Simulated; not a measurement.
TiBrF3 (P1) at 4 levels of theory

One geometry, relaxed with PBE; plane waves with PAW potentials, scalar-relativistic. No spin polarisation. +U rows take U_eff Ti 4.00 eV on the d shells. Gaps are the least over mesh and band path; pressure is positive in compression, and isn't given for hybrids.

```cif
data_structure
_symmetry_space_group_name_H-M 'P1'
_symmetry_Int_Tables_number 1
_cell_length_a 5.0759
_cell_length_b 5.0984
_cell_length_c 6.6478
_cell_angle_alpha 102.827
_cell_angle_beta 104.262
_cell_angle_gamma 111.456
_cell_volume 145.59
loop_
_atom_site_label
_atom_site_type_symbol
_atom_site_symmetry_multiplicity
_atom_site_Wyckoff_symbol
_atom_site_fract_x
_atom_site_fract_y
_atom_site_fract_z
_atom_site_occupancy
Ti1 Ti 1 a 0.01291 0.11945 0.60327 1
Br1 Br 1 a 0.64948 0.76554 0.26156 1
F1 F 1 a 0.92909 0.02994 0.82753 1
F2 F 1 a 0.03552 0.47773 0.62004 1
F3 F 1 a 0.37301 0.14135 0.61960 1
```

```csv
level,cutoff (eV),k mesh,gap (eV),pressure (GPa)
PBE,420,6×6×4,3.60,0.0
r2SCAN,500,6×6×4,3.95,-1.2
HSE06,420,4×4×4,4.98,-
PBE+U,420,6×6×4,3.79,0.8
```

The cell holds layers, chains or molecules and no dispersion correction was added, so their binding is poorly described.

The structure comes from a generated guess; another structure or a mixture of phases may lie lower.

Timing: 6 of the runs behind this (inputs of 5 atoms; 1 unconverged or failed) lasted 2.2 to 23 min of wall time each (median 3.5 min), on one thread of Arm Neoverse V2. For example: PBE single point, 2.6 min; PBE+U single point, 2.8 min; PBE cell relaxation, 7.6 min; HSE06 single point, 23 min. Each time covers all that its run computed. The hosts were shared with other jobs. The program was a development build.
